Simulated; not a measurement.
BaHfO3 (cubic perovskite, Pm-3m), a = 4.1213 Å, b = 4.1213 Å, c = 4.1213 Å, α = 90.00°, β = 90.00°, γ = 90.00°.

Relaxed with LDA.

Q: Decompose the optical modes at the zone centre into irreducible representations, and say which are infrared and Raman allowed.

A: Point group m-3m: Γ_opt = 3T1u + T2u. Infrared: T1u. Raman: none.

Q: Assign frequencies (DFPT, the unnamed program at the LDA level (PAW); without the LO–TO term).

A: T1u 104, T1u 185, T2u 191, T1u 545 cm⁻¹.

The cell was relaxed with LDA under the symmetry of its start; phonons on a q-mesh show weakly imaginary modes. No spin polarisation was allowed. Spin–orbit coupling is left out wherever it is not named.

Potentials: the later of the program's two PAW sets.
